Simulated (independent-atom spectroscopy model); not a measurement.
**X-ray reflectivity of WSe₂ / LiNbO₃ / Ru / GaAs**

Simulated: specular X-ray reflectivity by Parratt recursion with Névot-Croce roughness and Henke factors; no beam divergence or background; θ is the grazing angle of incidence, not 2θ. Photon energy 8047.8 eV; layers from the top.

```tsv
layer	density (g/cm³)	thickness (nm)	roughness of its top (nm)
WSe₂	8.76	50.2	0.97
LiNbO₃	4.04	1.59	0.29
Ru	11.07	3.16	0.39
GaAs	5.32	substrate	0.75
```

(θ (°), log₁₀ R): (0.070, -0.01), (0.090, -0.01), (0.110, -0.02), (0.130, -0.02), (0.150, -0.02), (0.170, -0.03), (0.190, -0.03), (0.210, -0.04), (0.230, -0.04), (0.250, -0.05), (0.270, -0.06), (0.290, -0.06), (0.310, -0.08), (0.330, -0.09), (0.350, -0.12), (0.370, -0.20), (0.390, -0.44), (0.410, -0.76), (0.430, -0.87), (0.450, -1.21), (0.470, -1.12), (0.490, -1.67), (0.510, -1.33), (0.530, -1.54), (0.550, -2.18), (0.570, -1.48), (0.590, -1.77), (0.610, -2.89), (0.630, -1.68), (0.650, -1.77), (0.670, -3.50), (0.690, -2.02), (0.710, -1.79), (0.730, -2.35), (0.750, -2.72), (0.770, -1.96), (0.790, -2.05), (0.810, -2.90), (0.830, -2.42), (0.850, -2.08), (0.870, -2.34), (0.890, -3.03), (0.910, -2.43), (0.930, -2.27), (0.950, -2.61), (0.970, -3.05), (0.990, -2.56), (1.010, -2.48), (1.030, -2.86), (1.050, -3.16), (1.070, -2.74), (1.090, -2.71), (1.110, -3.08), (1.130, -3.34), (1.150, -2.98), (1.170, -2.94), (1.190, -3.29), (1.210, -3.58), (1.230, -3.24), (1.250, -3.18)

The reflectivity stays below one half from 0.39° on. Away from its ends the grid shows 12 minima deeper than 0.02 in log₁₀ R, and log₁₀ R is -3.2 at 1.25°.
